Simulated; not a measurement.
BaCuSF in space group P4/nmm (No. 129; Ba on 2c, Cu on 2b, S on 2c, F on 2a) under volume change, DFT-r²SCAN with PAW potentials, shape and atoms relaxed at each volume.

```tsv
V (Å³/atom)	E − E(relaxed) (meV/atom)	P (GPa)	gap on the k-mesh (eV)
17.279	38.3	7.86	1.82
17.849	16.0	4.77	1.84
18.419	…	…	…
18.988	0.0	0.00	1.86
19.558	…	…	…
20.128	12.8	-3.39	1.85
20.697	27.2	-4.69	1.84
```

Question: Complete the blanks.

Answer: 
- 18.419, E − E(relaxed) (meV/atom): 3.8
- 18.419, P (GPa): 2.18
- 18.419, gap on the k-mesh (eV): 1.85
- 19.558, E − E(relaxed) (meV/atom): 3.4
- 19.558, P (GPa): -1.84
- 19.558, gap on the k-mesh (eV): 1.86

Question: What does a third-order Birch–Murnaghan fit give for V₀, B₀ and B′?

Answer: V₀ = 18.99 Å³/atom, B₀ = 66.7 GPa, B′ = 4.7.

The first step of the workflow began from a Materials Project structure, measured or hypothetical; the Crystallography Open Database copy checked does not list it. Whether it is the stable phase at ambient conditions was not checked. The cell was relaxed with r²SCAN under the symmetry of its start; whether a distortion lowers the energy is not shown. No spin polarisation was allowed. No Hubbard U is applied. Spin–orbit coupling is left out wherever it is not named.

Potentials: the later of the program's two PAW sets.
